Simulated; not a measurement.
Phonons of a relaxed structure of Al by density-functional perturbation theory (low response-accuracy setting, no LO–TO term) at Γ and zone-boundary points with q components 0 or ½ of the primitive reciprocal vectors. Calculation: r2SCAN (plane waves to 500 eV, PAW, scalar-relativistic). Γ-centred k-mesh 20×20×20, Fermi–Dirac smearing 0.05 eV. The values are rounded to 5 cm⁻¹; in metals and narrow-gap cells they move by 10 % and more with mesh and smearing.

```xyz
1
Lattice="0.0000 1.9957 1.9957 1.9957 0.0000 1.9957 1.9957 1.9957 0.0000" Properties=species:S:1:pos:R:3 pbc="T T T"
Al     0.0000     0.0000     0.0000
```

Space group Fm-3m (No. 225), fcc (Cu type).

```json
[
 {"q": "Γ", "wavenumbers (cm⁻¹; i marks imaginary)": "0 (×3)"},
 {"q": "L (½, 0, 0)", "wavenumbers (cm⁻¹; i marks imaginary)": "160 (×2), 350"},
 {"q": "X (½, ½, 0)", "wavenumbers (cm⁻¹; i marks imaginary)": "220 (×2), 350"}
]
```

No instability shows at these points (nothing beyond 15i cm⁻¹, the threshold used here). Other wavevectors were not sampled, so this does not prove stability.

No spin polarisation in the result.
